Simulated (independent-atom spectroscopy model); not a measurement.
Simulated: angle-resolved photoelectron peak ratio of a uniform film on a substrate, with effective attenuation lengths from TPP-2M inelastic mean free paths (nominal band gaps) corrected for elastic scattering by the single-scattering albedo, Dirac-Hartree-Slater cross sections, magic-angle geometry in the dipole approximation. Angles are from the surface normal. Film Hf (12.78 g/cm³) on SrTiO₃ (5.12 g/cm³), photon energy 5414.7 eV, peaks Hf 3d5/2 (film) and Ti 1s (substrate).

Attenuation lengths: 4.69 nm for the film peak in the film, 0.899 nm for the substrate peak in the film and 0.856 nm in the substrate.

Q: The model is R = R∞·[1 − exp(−d/(L_f cos θ))]/exp(−d/(L_s cos θ)), with L_f and L_s the lengths of the film and substrate peaks in the film, and R∞ = 9.585 the ratio of the two bulk signals. How thick is the film?

| emission angle (°) | film/substrate ratio |
| --- | --- |
| 0 | 2.01 |
| 10 | 2.06 |
| 20 | 2.22 |
| 30 | 2.53 |
| 40 | 3.12 |
| 45 | 3.59 |
| 50 | 4.28 |
| 55 | 5.33 |

A: d = 0.56 nm. At normal emission 1 − exp(−d/L_f) = 0.112 and exp(−d/L_s) = 0.536, which gives R ≈ 2.01.
